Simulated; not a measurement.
Question: Ti₂N (anti-anatase, I4_1/amd) is relaxed with plane-wave PAW r²SCAN. What lattice parameters of the conventional cell result?

Answer: a = 4.128 Å, c = 8.855 Å.

Question: Give the free coordinates with the occupied sites.

Answer: In one choice of origin and axes:

```tsv
atom	site	symmetry	x	y	z
Ti	8e	2mm.	0.0000	0.0000	0.2689
N	4b	-4m2	0.0000	0.0000	0.5000
```

Question: Is it a metal or does it have a gap at this level?

Answer: No gap at this level.

The workflow started from an entry of the Crystallography Open Database (COD), which files this formula under 2 space groups. Whether it is the stable phase at ambient conditions was not checked. The cell was relaxed with r²SCAN under the symmetry of its start; its stability against distortions is not shown here. The run is not spin-polarised.

Potentials: the later of the program's two PAW sets.
